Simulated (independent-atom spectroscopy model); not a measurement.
## Angle-resolved photoemission from 1.7 nm Si on GaN

Simulated: angle-resolved photoelectron peak ratio of a uniform film on a substrate, with effective attenuation lengths from TPP-2M inelastic mean free paths (nominal band gaps) corrected for elastic scattering by the single-scattering albedo, Dirac-Hartree-Slater cross sections, magic-angle geometry in the dipole approximation. Angles are from the surface normal. Film Si (2.12 g/cm³) on GaN (6.15 g/cm³), photon energy 9251.7 eV, peaks Si 1s (film) and Ga 2s (substrate).

Attenuation lengths: 12.4 nm for the film peak in the film, 13.2 nm for the substrate peak in the film and 9.61 nm in the substrate.

The ratio is R = R∞·[1 − exp(−d/(L_f cos θ))]/exp(−d/(L_s cos θ)), with L_f and L_s the first two lengths and R∞ = 1.107 the ratio of the bulk signals, which holds the third.

```csv
emission angle (°),film/substrate ratio
0,0.161
10,0.163
20,0.172
30,0.187
40,0.214
45,0.233
50,0.259
55,0.294
```
